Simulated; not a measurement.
Task: Each is relaxed and computed with plane-wave PAW PBE. Which alone has a direct gap?
A. Cs2O2, Immm (Cs on 4i, O on 4g)
B. RbHO, P2_1/m (Rb on 2e, H on 2e, O on 2e)
C. CsH, rock salt
D. HCl, Cmc2_1 (H on 4a, Cl on 4a)

Result: C, CsH, rock salt. CsH: gap 2.36 eV (direct); RbHO: gap 2.97 eV (indirect); HCl: gap 5.97 eV (indirect); Cs2O2: gap 1.67 eV (indirect). Standing as an ambient phase not checked: CsH, rock salt; RbHO, P2_1/m (Rb on 2e, H on 2e, O on 2e); Cs2O2, Immm (Cs on 4i, O on 4g). Gas or liquid at ambient conditions: HCl, Cmc2_1 (H on 4a, Cl on 4a). Weakly bound layers, chains or molecules computed without a dispersion correction, so cells and soft constants are ill determined: HCl, Cmc2_1 (H on 4a, Cl on 4a). All cells were relaxed under the symmetry of their starts (and spin orders); stability against distortions was not tested throughout. Spin–orbit coupling is left out wherever it is not named.

Potentials: the later of the program's two PAW sets.
